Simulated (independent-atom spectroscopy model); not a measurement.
# Microprobe k-ratios of KZrCuS₃

Material: KZrCuS₃, density 3.71 g/cm³ (from a DFT-relaxed cell). Simulated microprobe data: single-scattering Monte Carlo (8000 tracks, Dirac elastic cross sections, Joy-Luo stopping), k-ratios against notional pure-element standards, absorption on the way out, no fluorescence or Coster-Kronig feeding. H to Be give no line.

Beam 20 keV at normal incidence, take-off angle 40°.

| line | mass share (%) | k-ratio | k / mass fraction | escaping fraction | mean depth (nm) |
| --- | --- | --- | --- | --- | --- |
| K Kα | 13.5 | 0.106 | 0.79 | 0.70 | 730 |
| Zr Lα | 31.4 | 0.273 | 0.87 | 0.69 | 770 |
| Cu Kα | 21.9 | 0.207 | 0.94 | 0.97 | 580 |
| S Kα | 33.2 | 0.235 | 0.71 | 0.58 | 760 |

Run: 0.86 s of CPU time on 1 thread of Intel(R) Xeon(R) Processor @ 2.60GHz (shared host), peak memory 0.87 GiB. The time includes the standards where they had not yet been cached.
